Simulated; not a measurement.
Does relaxation matter for the field gradients of SiC with Sb replacing C?

Start: a supercell of SiC (wurtzite type, P6_3mc) built from a COD entry, with all atoms left at the host's positions.

```
CELL_PARAMETERS angstrom
6.15200 0.00000 0.00000
-4.61400 7.99168 0.00000
0.00000 0.00000 10.09600
ATOMIC_POSITIONS crystal
Si 0.16667 0.22222 0.00000
Si 0.16667 0.22222 0.50000
Si 0.16667 0.55556 0.00000
Si 0.16667 0.55556 0.50000
Si 0.16667 0.88889 0.00000
Si 0.16667 0.88889 0.50000
Si 0.66667 0.22222 0.00000
Si 0.66667 0.22222 0.50000
Si 0.66667 0.55556 0.00000
Si 0.66667 0.55556 0.50000
Si 0.66667 0.88889 0.00000
Si 0.66667 0.88889 0.50000
Si 0.33333 0.11111 0.25000
Si 0.33333 0.11111 0.75000
Si 0.33333 0.44444 0.25000
Si 0.33333 0.44444 0.75000
Si 0.33333 0.77778 0.25000
Si 0.33333 0.77778 0.75000
Si 0.83333 0.11111 0.25000
Si 0.83333 0.11111 0.75000
Si 0.83333 0.44444 0.25000
Si 0.83333 0.44444 0.75000
Si 0.83333 0.77778 0.25000
Si 0.83333 0.77778 0.75000
Sb 0.16667 0.22222 0.19250
C 0.16667 0.22222 0.69250
C 0.16667 0.55556 0.19250
C 0.16667 0.55556 0.69250
C 0.16667 0.88889 0.19250
C 0.16667 0.88889 0.69250
C 0.66667 0.22222 0.19250
C 0.66667 0.22222 0.69250
C 0.66667 0.55556 0.19250
C 0.66667 0.55556 0.69250
C 0.66667 0.88889 0.19250
C 0.66667 0.88889 0.69250
C 0.33333 0.11111 0.44250
C 0.33333 0.11111 0.94250
C 0.33333 0.44444 0.44250
C 0.33333 0.44444 0.94250
C 0.33333 0.77778 0.44250
C 0.33333 0.77778 0.94250
C 0.83333 0.11111 0.44250
C 0.83333 0.11111 0.94250
C 0.83333 0.44444 0.44250
C 0.83333 0.44444 0.94250
C 0.83333 0.77778 0.44250
C 0.83333 0.77778 0.94250
```

Atoms are numbered from 1 in the order listed; like atoms form one site, named after its first atom.

All values are calculated (DFT, PBE, plane waves and PAW, scalar-relativistic, 420 eV cutoff, Γ-centred 4×3×2 k-points, Fermi–Dirac smearing 0.01 eV, cell charge -1), not measured.

The largest force at the start is 23 eV/Å. Relaxing the ions at fixed cell moves them by 0.568 Å at most (atom 19, Si) and 0.150 Å rms.

```json
{"site": "Si1", "atom": "1", "moved (Å)": "0.351", "first shell before": "3 C at 1.87 Å, 1 Sb at 1.94 Å", "first shell after": "3 C at 1.86 Å, 1 Sb at 2.33 Å; also 1 C at 2.77 Å", "V_zz before (10²¹ V/m²)": "-1.59", "η before": "0.14"}
{"site": "Si2", "atom": "2", "moved (Å)": "0.028", "first shell before": "4 C at 1.87–1.94 Å", "first shell after": "4 C at 1.87–1.90 Å", "V_zz before (10²¹ V/m²)": "1.46", "η before": "0.02"}
{"site": "Si3", "atom": "3", "moved (Å)": "0.044", "first shell before": "4 C at 1.87–1.94 Å", "first shell after": "4 C at 1.88–1.89 Å", "V_zz before (10²¹ V/m²)": "1.71", "η before": "0.11"}
{"site": "Si5", "atom": "5", "moved (Å)": "0.007", "first shell before": "4 C at 1.87–1.94 Å", "first shell after": "4 C at 1.85–1.89 Å", "V_zz before (10²¹ V/m²)": "1.66", "η before": "0.07"}
{"site": "Si7", "atom": "7", "moved (Å)": "0.011", "first shell before": "4 C at 1.87–1.94 Å", "first shell after": "4 C at 1.84–1.90 Å", "V_zz before (10²¹ V/m²)": "1.72", "η before": "0.09"}
{"site": "Si11", "atom": "11", "moved (Å)": "0.006", "first shell before": "4 C at 1.87–1.94 Å", "first shell after": "4 C at 1.86–1.89 Å", "V_zz before (10²¹ V/m²)": "1.68", "η before": "0.11"}
{"site": "Si12", "atom": "12", "moved (Å)": "0.054", "first shell before": "4 C at 1.87–1.94 Å", "first shell after": "4 C at 1.86–1.89 Å", "V_zz before (10²¹ V/m²)": "1.72", "η before": "0.08"}
{"site": "Si13", "atom": "13", "moved (Å)": "0.551", "first shell before": "3 C at 1.87–1.94 Å, 1 Sb at 1.87 Å", "first shell after": "3 C at 1.86–1.89 Å, 1 Si at 2.23 Å, 1 Sb at 2.36 Å", "V_zz before (10²¹ V/m²)": "-3.39", "η before": "0.75"}
{"site": "Si14", "atom": "14", "moved (Å)": "0.045", "first shell before": "4 C at 1.87–1.94 Å", "first shell after": "4 C at 1.85–1.90 Å", "V_zz before (10²¹ V/m²)": "1.74", "η before": "0.02"}
{"site": "Si15", "atom": "15", "moved (Å)": "0.357", "first shell before": "1 Sb at 1.87 Å, 3 C at 1.87–1.94 Å", "first shell after": "3 C at 1.84–1.88 Å, 1 Sb at 2.32 Å", "V_zz before (10²¹ V/m²)": "-3.53", "η before": "0.68"}
{"site": "Si18", "atom": "18", "moved (Å)": "0.036", "first shell before": "4 C at 1.87–1.94 Å", "first shell after": "4 C at 1.87–1.88 Å", "V_zz before (10²¹ V/m²)": "1.64", "η before": "0.01"}
{"site": "Si19", "atom": "19", "moved (Å)": "0.568", "first shell before": "3 C at 1.87–1.94 Å, 1 Sb at 1.87 Å", "first shell after": "3 C at 1.88–1.91 Å, 1 Si at 2.23 Å, 1 Sb at 2.37 Å", "V_zz before (10²¹ V/m²)": "-3.45", "η before": "0.74"}
{"site": "Si20", "atom": "20", "moved (Å)": "0.044", "first shell before": "4 C at 1.87–1.94 Å", "first shell after": "4 C at 1.86–1.90 Å", "V_zz before (10²¹ V/m²)": "1.77", "η before": "0.02"}
{"site": "Si22", "atom": "22", "moved (Å)": "0.051", "first shell before": "4 C at 1.87–1.94 Å", "first shell after": "4 C at 1.87–1.88 Å", "V_zz before (10²¹ V/m²)": "1.68", "η before": "0.01"}
{"site": "Si24", "atom": "24", "moved (Å)": "0.031", "first shell before": "4 C at 1.87–1.94 Å", "first shell after": "4 C at 1.86–1.88 Å", "V_zz before (10²¹ V/m²)": "1.68", "η before": "0.00"}
{"site": "Sb", "atom": "25", "moved (Å)": "0.113", "first shell before": "4 Si at 1.87–1.94 Å", "first shell after": "4 Si at 2.32–2.37 Å", "V_zz before (10²¹ V/m²)": "9.09", "η before": "0.14"}
```

(1) How do the gradients change?

Results:

(1) 

```tsv
site	atom	V_zz after	η after	change of V_zz
Si1	1	1.89	0.07	+3.48
Si2	2	1.41	0.83	-0.05
Si3	3	0.47	0.33	–
Si5	5	-0.53	0.82	-2.19
Si7	7	-1.39	0.38	-3.11
Si11	11	0.61	0.79	–
Si12	12	-0.34	0.32	–
Si13	13	-3.63	0.33	-0.24
Si14	14	0.71	0.50	–
Si15	15	-1.16	0.48	–
Si18	18	-0.40	0.31	-2.04
Si19	19	-4.05	0.32	-0.60
Si20	20	0.73	0.50	–
Si22	22	-0.30	0.38	-1.98
Si24	24	-0.51	0.38	-2.19
Sb	25	-13.80	0.91	–
```

The largest change of V_zz along a kept axis is on Si1, from -1.59 to 1.89. The whole tensor moves most on Sb, by 11.72 along its most changed direction. Small gradients that grow severalfold: C31 (-0.30 to -1.54), C27 (-0.22 to -1.20). In per cent, |V_zz| changes by +7 to +17 on Si (all sites that start above 2, bar those whose gradient vanishes or changes sign or whose main axis turns by over 40°). Where |V_zz| stays above 0.1 and the axes keep their order, η moves most on Si2, from 0.02 to 0.83. On Si19, Si13, Si7, Si10, Si23, C43, C37, C44 and 3 more sites (not all in the table) V_xx and V_yy change places (or their axes turn by over 50°), so the two values of η hide a larger change. V_zz changes sign on Si7 (axis turned by 15°), Si22 (same axis), Si24 (same axis), Si5 (axis turned by 19°), Si18 (same axis), Si1 (same axis), C43 (axis turned by 22°), C37 (axis turned by 23°) and 5 more sites (not all in the table). On Sb, Si15, Si20, Si14, Si12, Si3, Si11, Si16 and 19 more sites (not all in the table) the largest principal value lies along another axis in the second run, so the two V_zz can't be compared directly. The table leaves out 32 of the 48 sites, with |V_zz| up to 1.78; their tensors move by 1.77 at most along any direction. The statements above cover all sites. The electronic state changes along with the positions (a gap opens), so the changes aren't those of geometry alone. The host's own positions weren't relaxed first, so part of the change far from the defect can be the host's relaxation.

The defect repeats with the cell of 48 atoms, so it feels its images: sites between two images don't show the values beside a lone defect, and zeros or small values of η there can come from the images' arrangement. C and Si carry a gradient in the pure host already, so the values there aren't the defect's effect alone. A uniform background compensates the cell's charge. Without spin–orbit coupling (the program notes it for Sb) the gradients can shift by some per cent, and by up to a factor of two, as the program warns. With these PAW files V_zz is typically within 2 to 3 % of all-electron values, but misses above 10 % occur on Sb.
Before: The run isn't spin-polarised, and a state with spin may lie lower. Forces reach 0.9 eV/Å even beyond 5.5 Å from the defect, so the host's positions may themselves be off equilibrium. The defect cell has no gap above 0.1 eV on its mesh, so the values can hang on the smearing and the k-mesh. The cell keeps the host's lattice, where the PBE pressure is 21 GPa (in a charged cell this depends on the convention for the mean potential). The neighbours have not yet relaxed around the defect (largest force 23 eV/Å), so the values at and beside it are those of a strained start, not of the defect in a real crystal.
After: With a gap of 0.3 eV on this mesh, small gradients can still move by 0.1 × 10²¹ V/m² or more as the k-mesh gets denser. The cell keeps the host's lattice, where the PBE pressure is 12 GPa (in a charged cell this depends on the convention for the mean potential).

Timing: of two timed runs behind this (inputs of 48 atoms), the shorter needed 3.8 min of wall time and the longer 19 min, on one thread of Arm Neoverse V1. Launch command: `dft run input.yaml --threads 1 --pin off --max-ram 3072MiB --backend cpu --events-out ev --progress --plain --runs-dir out`. The machines were shared, and the program was a development build.
